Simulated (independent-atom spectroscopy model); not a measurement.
Calculated thin-foil intensities (RBEB ionisation, xraylib yields and rates) for an ideal detector. Only a fixed set of main lines is modelled (Kα, Kβ; from Sc Lℓ, Lη, Lα, Lβ1-4,6,15, Lγ1-3; from Gd Mα and Mβ, which are rough), and Siegbahn partners within 80 eV are merged at their weighted mean. Lines under 0.5 % are left out. Conditions: 100 keV beam, spectrum up to 20 keV.

Question: Every element of the compound shows at least one peak. Which elements are present, and in what ratio?

```tsv
energy (keV)	relative intensity
0.525	100.0
1.120	2.2
1.155	0.82
1.282	46.7
1.317	19.7
1.384	2.7
2.377	1.8
2.519	0.53
2.696	48.6
2.834	17.6
2.906	4.1
3.001	3.2
3.144	1.2
3.364	0.70
10.532	32.2
11.724	4.7
```

In this model the signal per atom, relative to the largest, is 0.514 for the peak at 0.525, 0.961 for the peak at 1.282, 1.00 for the peak at 2.696.

Answer: AsRhO₄. Assignments: 0.525 O Kα1,2, 1.120 As Lℓ, 1.155 As Lη, 1.282 As Lα1,2, 1.317 As Lβ1, 1.384 As Lβ3,4, 2.377 Rh Lℓ, 2.519 Rh Lη, 2.696 Rh Lα1,2, 2.834 Rh Lβ1, 2.906 Rh Lβ3,4, 3.001 Rh Lβ2,15, 3.144 Rh Lγ1, 3.364 Rh Lγ2,3, 10.532 As Kα1,2, 11.724 As Kβ1,3. Intensity over signal per atom gives O 100.0/0.514 ≈ 190, As 46.7/0.961 ≈ 49, Rh 48.6/1.00 ≈ 49, in the ratio 4 : 1 : 1.
